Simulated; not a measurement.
Cu3N (ReO3 type, space group Pm-3m), energy over volume and axial ratio

Cu3N (ReO3 type, space group Pm-3m)

```
CELL_PARAMETERS angstrom
      3.78716     0.00000     0.00000
      0.00000     3.78716     0.00000
      0.00000     0.00000     3.78716
ATOMIC_POSITIONS crystal
  N  0.00000 0.00000 0.00000
  Cu 0.50000 0.00000 0.00000
  Cu 0.00000 0.00000 0.50000
  Cu 0.00000 0.50000 0.00000
```

Grid over V/V₀ and (c/a)/(c/a)₀, subscript 0 meaning the relaxed cell; the conventional c axis lies along z; no internal relaxation.

Computed with r2SCAN (plane waves to 500 eV, PAW, scalar-relativistic). k mesh 9×9×9 (Γ-centred), Fermi-Dirac smearing 0.05 eV. The energy includes the smearing's −TS. Stress and pressure are positive under compression. Cu3N is run without spin polarisation. Cu3N was relaxed with its symmetry unable to fall. The zero of ΔE is the relaxed starting cell.

ΔE (meV/atom), with V/V₀ across and (c/a)/(c/a)₀ down:

```
(c/a)/(c/a)₀ \ V/V₀  0.920  0.960  1.000  1.040  1.080
-------------------  -----  -----  -----  -----  -----
0.920                 97.8   59.4   43.8   46.4   63.6
0.960                 54.1   21.0   10.1   16.9   37.9
1.000                 40.9    9.4    0.0    8.1   30.2
1.040                 52.4   19.5    8.8   15.8   36.8
1.080                 84.5   47.5   33.2   37.0   55.2
```

σzz − σxx (GPa), with V/V₀ across and (c/a)/(c/a)₀ down:

```tsv
(c/a)/(c/a)₀ \ V/V₀	0.920	0.960	1.000	1.040	1.080
0.920	27.2	22.9	19.4	16.3	13.8
0.960	12.6	10.6	8.9	7.5	6.3
1.000	0.0	0.0	0.0	0.0	0.0
1.040	-11.2	-9.4	-7.8	-6.6	-5.5
1.080	-21.4	-17.9	-15.0	-12.5	-10.5
```

Derived quantities:

The shear modulus C′ = (C11 − C12)/2 (fit, atoms clamped) is 104 GPa. Lowest place on the grid: V/V₀ = 1.000, (c/a)/(c/a)₀ = 1.000 (0.0 meV/atom). Highest place on the grid: V/V₀ = 0.920, (c/a)/(c/a)₀ = 0.920 (97.8 meV/atom).

The 25 points together took roughly 10 core-minutes.

(A scan under strain: stresses follow from slopes of the energy per volume, elastic moduli from its curvatures.)
